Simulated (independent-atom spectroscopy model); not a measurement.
# NdCrSb₃: ion backscattering

Material: NdCrSb₃, density 7.315 g/cm³ (from a DFT-relaxed cell). Simulated ion backscattering from a thin film (Rutherford cross sections with L'Ecuyer screening, mean atomic weights, no energy loss or resonances); ideal resolution, and atoms about as light as the ion give no peak.

Conditions: 1 MeV ⁴He ions, scattering angle 170°.

```csv
energy (keV),assignment,relative intensity,kinematic factor,cross section (b/sr)
736,Cr,7.4,0.7362,2.97
878,Sb,100.0,0.8776,13.4
896,Nd,46.0,0.8957,18.5
```
